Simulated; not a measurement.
Formation energies at 0 K from r²SCAN in a plane-wave PAW code, against the elements in the same set-up, with no fitted corrections:

| phase | ΔH_f (eV/atom) |
|---|---|
| La5Si3, P6_3/mcm (La on 4d, La on 6g, Si on 6g) | -0.638 |
| LaSi2, I4_1/amd (La on 4b, Si on 8e) | -0.706 |
| La5Si4, P4_12_12 (Pearson symbol tP36) | -0.762 |

Is La5Si4, P4_12_12 (Pearson symbol tP36) stable against these phases and the elements?

The lowest competing mixture is 0.76 La5Si3 + 0.24 LaSi2 (fractions of atoms) at -0.654 eV/atom, so it lies 108 meV/atom below it and is stable within this set. The known compounds La3Si2 and LaSi, which lie closest to La5Si4 in composition on either side, are not among these phases. With them the margin could be much smaller or vanish, so 108 meV/atom is no measure of the stability on the full La–Si hull.

Standing as an ambient phase not checked: La5Si4, P4_12_12 (Pearson symbol tP36); La5Si3, P6_3/mcm (La on 4d, La on 6g, Si on 6g); LaSi2, I4_1/amd (La on 4b, Si on 8e). All cells were relaxed under the symmetry of their starts (and spin orders); stability against distortions was not tested throughout. Spin–orbit coupling is left out wherever it is not named.

Potentials: the later of the program's two PAW sets.

Formation energies count from the lowest solids of the elements computed at the same level, not from gases.
